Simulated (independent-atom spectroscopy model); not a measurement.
Simulated survey. Each area is atoms × Dirac-Hartree-Slater cross section × dipole angular factor (unpolarised light) × TPP-2M mean free path, with flat transmission and tabulated elemental binding energies, so there are no chemical shifts. The TPP-2M gap parameter is set to 0, which shortens the paths if the solid is an insulator. Listed are full shells bound by more than 14 eV, with kinetic energy above 150 eV and area above 1 % of the strongest (a doublet is listed only if both partners pass the cuts on binding and kinetic energy, and then whole if its stronger partner passes 1 %); Auger lines and the 2s levels of N, O and F are left out, and shallow levels are bands in real solids. Conditions: photon energy 1486.7 eV, 54.7° between source and analyser; density 5.846 g/cm³.

Problem. Every element of the compound shows at least one peak. Which elements are present, and in what ratio?

```
binding energy (eV)  relative intensity
               14.8                 2.7
               17.0                 1.4
               30.3                 1.4
               41.7                16.3
               63.9                10.0
               89.9                22.8
               92.6                15.8
              109.8                 3.0
              141.2                22.9
              146.2                11.9
              178.6                17.1
              192.0                 8.3
              204.7                11.0
              253.5                 6.8
              405.2                42.6
              411.9                29.3
              618.4                26.4
              652.6                12.7
              772.0                 8.3
              780.5               100.0
              795.7                68.1
             1063.0                32.8
             1137.0                13.3
             1293.0                 6.6
```

In this model the signal per atom, relative to the largest, is 1.00 for the peak at 780.5, 0.172 for the peak at 141.2, 0.639 for the peak at 405.2.

Solution. Ba₃Cd₂As₄. Assignments: 14.8 Ba 5p3/2, 17.0 Ba 5p1/2, 30.3 Ba 5s, 41.7 As 3d, 63.9 Cd 4p, 89.9 Ba 4d5/2, 92.6 Ba 4d3/2, 109.8 Cd 4s, 141.2 As 3p3/2, 146.2 As 3p1/2, 178.6 Ba 4p3/2, 192.0 Ba 4p1/2, 204.7 As 3s, 253.5 Ba 4s, 405.2 Cd 3d5/2, 411.9 Cd 3d3/2, 618.4 Cd 3p3/2, 652.6 Cd 3p1/2, 772.0 Cd 3s, 780.5 Ba 3d5/2, 795.7 Ba 3d3/2, 1063.0 Ba 3p3/2, 1137.0 Ba 3p1/2, 1293.0 Ba 3s. Intensity over signal per atom gives Ba 100.0/1.00 ≈ 100, As 22.9/0.172 ≈ 130, Cd 42.6/0.639 ≈ 67, in the ratio 3 : 4 : 2.
